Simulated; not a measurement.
Relaxed-ion elastic tensor of LiGaO₂ in space group R-3m (No. 166; Ga on 3a, Li on 3b, O on 6c) in GPa (Voigt order), r²SCAN (plane waves, PAW); density 5.13 g/cm³, 8.79 Å³ per atom.

```csv
,1,2,3,4,5,6
1,361,104,41.3,-26.2,0.0,0.0
2,104,361,41.3,26.2,0.0,0.0
3,41.3,41.3,226,0.0,0.0,0.0
4,-26.2,26.2,0.0,56.0,0.0,0.0
5,0.0,0.0,0.0,0.0,56.0,-26.2
6,0.0,0.0,0.0,0.0,-26.2,128
```

Task: Is the crystal mechanically stable?

Result: Yes: the smallest eigenvalue of C is 47.5 GPa.

Task: Work out the Voigt, Reuss and Hill averages.

Result: K_V = 147, K_R = 135, K_H = 141; G_V = 98.8, G_R = 76.4, G_H = 87.6 GPa.

Task: Give Young's modulus, Poisson's ratio, Pugh's ratio and the universal anisotropy index.

Result: E = 9KG/(3K + G) = 218 GPa; ν = 0.24; K/G = 1.61 (brittle by the Pugh limit of 1.75); A_U = 5G_V/G_R + K_V/K_R − 6 = 1.55.

Task: Estimate the sound speeds and the Debye temperature.

Result: v_l = √((K + 4G/3)/ρ) = 7090 m/s, v_t = √(G/ρ) = 4130 m/s, mean 4580 m/s; Θ = (h/k)(3n/4πV)^(1/3) v_m = 661 K.

Task: Solve the Christoffel equation for the three sound speeds along x, y, z.

Result: Eigenvalues of C_ijkl n_j n_l equal ρv². In km/s, slowest first: x 3.04, 5.16, 8.39; y 3.24, 5.00, 8.41; z 3.30, 3.30, 6.63.

Task: How much does each axis shrink under pressure?

Result: Linear compressibilities β_i = Σ_j S_ij (j = 1 to 3): x 1.8, y 1.8, z 3.8 per TPa.

A made-up cell: these elements were put on the sites of a structure type; the Crystallography Open Database copy checked does not list it. COD files the formula under space group No. 33, so this cell is another polymorph or a model. Its standing as an ambient phase is unchecked. The cell was relaxed with r²SCAN under the symmetry of its start; its stability against distortions is not shown here.

Potentials: the later of the program's two PAW sets.
